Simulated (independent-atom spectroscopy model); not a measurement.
## X-ray reflectivity of WSe₂ / SrTiO₃

Calculated: specular X-ray reflectivity by Parratt recursion with Névot-Croce roughness and Henke factors; no beam divergence or background; θ is the grazing angle of incidence, not 2θ. Photon energy 8047.8 eV; layers from the top.

```csv
layer,density (g/cm³),thickness (nm),roughness of its top (nm)
WSe₂,8.47,2.52,0.52
SrTiO₃,5.12,substrate,0.74
```

```tsv
θ (°)	log₁₀ R
0.1	-0.02
0.15	-0.02
0.2	-0.04
0.25	-0.06
0.3	-0.12
0.35	-0.71
0.4	-1.05
0.45	-1.30
0.5	-1.49
0.55	-1.66
0.6	-1.82
0.65	-1.96
0.7	-2.10
0.75	-2.23
0.8	-2.36
0.85	-2.49
0.9	-2.61
0.95	-2.74
1	-2.87
1.05	-3.00
1.1	-3.12
1.15	-3.25
1.2	-3.38
1.25	-3.51
1.3	-3.64
1.35	-3.77
1.4	-3.90
1.45	-4.03
1.5	-4.15
1.55	-4.27
1.6	-4.39
1.65	-4.49
1.7	-4.59
1.75	-4.69
1.8	-4.78
1.85	-4.86
1.9	-4.94
1.95	-5.02
2	-5.09
2.05	-5.17
2.1	-5.24
2.15	-5.32
2.2	-5.40
2.25	-5.48
2.3	-5.56
2.35	-5.65
2.4	-5.73
2.45	-5.82
2.5	-5.92
2.55	-6.01
```

The reflectivity stays below one half from 0.35° on. Away from its ends the grid shows no minima deeper than 0.02 in log₁₀ R, and log₁₀ R is -6.0 at 2.55°.
